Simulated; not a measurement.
Input:

Input:
```yaml
crystal:
  lattice:
    - [0.0, 2.9210532191, 2.9210532191]
    - [2.9210532191, 0.0, 2.9210532191]
    - [2.9210532191, 2.9210532191, 0.0]
  atoms:
    - { symbol: Ag, position: [0.5, 0.5, 0.5] }
    - { symbol: Br, position: [0.0, 0.0, 0.0] }
kpoints:
  mp_grid: { grid: [8, 8, 8] }
basis: { xc_grid: 2 }
hamiltonian:
  xc: pbe
  pseudopotentials: { kind: paw }
scf:
  occupations: { method: gaussian, width: 0.01 }
relax:
  f_tol: 0.01
  max_steps: 60
  cell: { stress_tol: 0.008 }
output: { eigenvalues: true }
```

Output (shortened):

```
Pseudopotential: Ag, paw, valence charge 19
Pseudopotential: Br, paw, valence charge 7
Functional definition: PBE
Crystal: 2 atoms, lattice volume = 49.848 Å³
Basis set: ecut = 420 eV, 941 PW (Γ), exchange–correlation on 60×60×60 points (8 copies of the dense FFT grid, shifted against one another)
Bands: 17, of which v1, the nominal top of the filled ones, is band 13 counted from 1 (12 counted from 0)
Symmetry: 48 space group operations
Space group: Fm-3m (ITA 225), of the structure as read, at distance tolerance 3.7e-5 Å
k-points: 29 of 512
SCF iter   1: F=—  HF=-10374.364614 eV  |F-HF|=—  |Δ(HF+E_count)|=         —  Δρ=3.07e-4  dr2=3.73e-5  ethr=1.77e-3  ⟨swp⟩=5.1  Hψ=2450  notcnv=0
preconditioner: auto → none
SCF iter   2: F=—  HF=-10374.366213 eV  |F-HF|=—  |Δ(HF+E_count)|=   1.60e-3  Δρ=2.48e-4  dr2=1.76e-5  ethr=1.43e-7  ⟨swp⟩=4.1  Hψ=1647  notcnv=0
SCF iter   3: F=—  HF=-10374.366229 eV  |F-HF|=—  |Δ(HF+E_count)|=   1.55e-5  Δρ=9.50e-5  dr2=2.47e-6  ethr=6.75e-8  ⟨swp⟩=2.0  Hψ=838  notcnv=0
SCF iter   4: F=—  HF=-10374.366236 eV  |F-HF|=—  |Δ(HF+E_count)|=   7.15e-6  Δρ=4.13e-5  dr2=4.63e-7  ethr=9.49e-9  ⟨swp⟩=2.0  Hψ=712  notcnv=0
iter 5 did not close the SCF: its close was put off for the readings that it lacked (scf_convergence_deferred on its scf_iter line)
SCF iter   5: F=-10374.366238 eV  HF=-10374.366238 eV  |F-HF|=7.28e-8  |Δ(HF+E_count)|=   1.94e-6  Δρ=9.63e-6  dr2=2.85e-8  ethr=1.78e-9  ⟨swp⟩=2.0  Hψ=754  notcnv=0
SCF iter   6: F=-10374.366238 eV  HF=-10374.366238 eV  |F-HF|=3.42e-10  |Δ(HF+E_count)|=   9.13e-8  Δρ=1.47e-6  dr2=1.42e-9  ethr=1.10e-10  ⟨swp⟩=2.2  Hψ=1746  notcnv=0
SCF 1 converged in 6 iterations: F = -10374.366238 eV  dr2 = 1.42e-9
relax step   1: F+E_penalty+E_count = -10374.36623775 eV  Δ(F+E_penalty+E_count) = +0.000e0 eV  max|allowed force component| = 0.0 eV/Å  Δτ_max = 0.0000 Å  P = -0.023 GPa  Ω = 49.848 Å³  (6 SCF iters, dr2 threshold 1.00e-7 eV, accepted)
Crystal: 2 atoms, lattice volume = 49.817 Å³
iter 1 solved again at ethr=1.79e-9 eV; its pass at ethr=3.10e-3 eV (dr2=4.66e-7 eV) is discarded
SCF iter   1: F=—  HF=-10374.366248 eV  |F-HF|=—  |Δ(HF+E_count)|=         —  Δρ=1.38e-5  dr2=1.87e-7  ethr=1.79e-9  ⟨swp⟩=2.2  Hψ=2935  notcnv=0
preconditioner: auto → none
SCF iter   2: F=—  HF=-10374.366247 eV  |F-HF|=—  |Δ(HF+E_count)|=   1.45e-6  Δρ=9.60e-6  dr2=2.98e-8  ethr=7.19e-10  ⟨swp⟩=2.0  Hψ=706  notcnv=0
SCF iter   3: F=—  HF=-10374.366247 eV  |F-HF|=—  |Δ(HF+E_count)|=   5.50e-9  Δρ=2.49e-6  dr2=4.12e-9  ethr=1.15e-10  ⟨swp⟩=2.7  Hψ=843  notcnv=0
SCF iter   4: F=-10374.366247 eV  HF=-10374.366247 eV  |F-HF|=5.64e-11  |Δ(HF+E_count)|=  1.42e-10  Δρ=1.46e-6  dr2=7.58e-10  ethr=5.16e-12  ⟨swp⟩=5.0  Hψ=1821  notcnv=0
SCF 2 converged in 4 iterations: F = -10374.366247 eV  dr2 = 7.58e-10
relax step   2: F+E_penalty+E_count = -10374.36624693 eV  Δ(F+E_penalty+E_count) = -9.184e-6 eV  max|allowed force component| = 0.0 eV/Å  Δτ_max = 0.0000 Å  P = +0.001 GPa  Ω = 49.817 Å³  energy of the carried Pulay correction = +7.018e-6 eV  (4 SCF iters, …
Crystal: 2 atoms, lattice volume = 49.817 Å³
iter 1 solved again at ethr=2.52e-8 eV; its pass at ethr=3.10e-3 eV (dr2=6.55e-6 eV) is discarded
SCF iter   1: F=—  HF=-10374.366231 eV  |F-HF|=—  |Δ(HF+E_count)|=         —  Δρ=1.70e-6  dr2=6.08e-10  ethr=2.52e-8  ⟨swp⟩=4.2  Hψ=4266  notcnv=0
preconditioner: auto → none
SCF iter   2: F=—  HF=-10374.366238 eV  |F-HF|=—  |Δ(HF+E_count)|=   6.60e-6  Δρ=8.87e-7  dr2=1.69e-10  ethr=2.34e-12  ⟨swp⟩=3.0  Hψ=1145  notcnv=0
SCF iter   3: F=—  HF=-10374.366238 eV  |F-HF|=—  |Δ(HF+E_count)|=  1.71e-10  Δρ=1.10e-7  dr2=2.75e-12  ethr=6.48e-13 (applied; sched 1.00e-12)  ⟨swp⟩=2.1  Hψ=735  notcnv=0
SCF iter   4: F=-10374.366238 eV  HF=-10374.366238 eV  |F-HF|=0.00e0  |Δ(HF+E_count)|=    0.00e0  Δρ=4.34e-8  dr2=4.95e-13  ethr=1.00e-12  ⟨swp⟩=5.4  Hψ=2017  notcnv=0
SCF 3 converged in 4 iterations: F = -10374.366238 eV  dr2 = 4.95e-13
relax step   3: F+E_penalty+E_count = -10374.36623786 eV  Δ(F+E_penalty+E_count) = +9.075e-6 eV  max|allowed force component| = 0.0 eV/Å  Δτ_max = 0.0000 Å  P = +0.001 GPa  Ω = 49.817 Å³  stress off target by 1.05e-3 GPa  SCF on the basis re-selected at this …
basis re-selected at this cell: Δ(F+E_penalty+E_count) = +9.075e-6 eV, ΔP = +0.000 GPa vs the last step
the relaxation is at rest under the 48 symmetry operations that the run kept from its start: a minimum is not shown …
SCF converged after 4 iterations
Stability not checked: this state was not tested for a lower state beside it, because too few of the mixer's solves of this state at the end of the SCF gave a …
Free energy (F): -10374.366238 eV
Harris-Foulkes:  -10374.366238 eV  (|F-HF|=0.00e0)
Internal energy: -10374.366238 eV  (E = F + TS)
E sigma→0 (E₀):  -10374.366238 eV
Fermi energy:    7.696721 eV
--- Per-component energies (eV) ---
  E_band       = -378.531169
  E_kinetic    = 660.786867
  E_local      = -3401.362032  (includes V_loc(G=0)·N_el)
  E_nonlocal   = 153.923278
  E_hartree    = 1485.915407
  E_xc         = -447.009739
  E_vxc        = -335.318381  (∫ρ·V_xc dr)
  E_paw        = -6152.166202  (= ΣΔE_a)
  E_vpaw       = -428.392040  (= ΣTr[D̂ρ^β])
  E_aug_tail   = 0.000310  (compensation charges beyond the density's cutoff)
  E_ewald      = -2674.454127
  E_smearing   =  0.000000  (= −TS)
  E_closure    = 0.000000  (closes the sum)
  Σ components = -10374.366238   (vs F -10374.366238, Δ=0.00e0)
  [band-id]    e_kinetic+e_local+e_nonlocal+2·e_hartree+e_vxc+e_vpaw+e_augmentation_tail = -378.531184   (vs E_band -378.531169, Δ=-1.53e-5)
--- Forces (eV/Å), atoms counted from 1 ---
  atom   1  Ag     0.00000000     0.00000000     0.00000000
  atom   2  Br     0.00000000     0.00000000     0.00000000
  max |Σ_I F_I| component: 0.0 eV/Å
--- Stress (GPa, compression-positive) ---
        0.001052       0.000000       0.000000
        0.000000       0.001052       0.000000
        0.000000       0.000000       0.001052
  P = ⅓ Tr σ = 0.0011 GPa (0.011 kbar)
--- Band table (eV; the first three rows and the last of 29) ---
  k-point 0: bands = ["-82.5725", "-46.1030", "-46.1030", "-46.1030", "-7.4035", "4.7652", "4.7652", "4.7661", "4.7661", "4.7661", "5.6026", "5.6026", "5.6026", "8.0407", "17.2895", "17.2895", "17.2895"]
  k-point 1: bands = ["-82.5725", "-46.1032", "-46.1030", "-46.1030", "-7.3511", "4.4044", "4.4044", "4.4560", "4.8038", "4.8038", "5.2538", "6.0242", "6.0242", "8.8505", "15.9678", "16.8912", "16.8912"]
  k-point 2: bands = ["-82.5725", "-46.1036", "-46.1031", "-46.1031", "-7.2195", "3.5332", "3.9294", "3.9294", "4.8970", "4.8970", "5.2093", "6.6575", "6.6575", "10.1762", "14.5099", "15.6037", "15.6037"]
  k-point 28: bands = ["-82.5725", "-46.1038", "-46.1038", "-46.1035", "-6.9648", "3.4768", "3.7458", "3.7458", "5.1216", "5.1262", "5.2325", "5.2325", "5.9622", "11.0671", "14.4857", "15.0184", "15.0184"]
--- Relaxed structure (2 steps of the walk, 2 accepted, 1 SCFs on fresh bases) ---
  F+E_penalty+E_count = -10374.36623786 eV   max|allowed force component| = 0.0 eV/Å   (the final SCF, on the basis selected at the relaxed cell)
  cell:  # Å, volume = 49.8169 Å³
    - [0.0, 2.9204435606221586, 2.9204435606221586]
    - [2.9204435606221586, 0.0, 2.9204435606221586]
    - [2.9204435606221586, 2.9204435606221586, 0.0]
  atoms:
    - { symbol: Ag, position: [0.5, 0.5, 0.5] }
    - { symbol: Br, position: [0.0, 0.0, 0.0] }
```

Cost: around 5 core-seconds (rough) on shared cores.

The PBE relaxation kept the symmetry of its start. The run is not spin-polarised. Spin–orbit coupling is left out wherever it is not named.

Potentials: the later of the program's two PAW sets.

The program is a plane-wave DFT code.
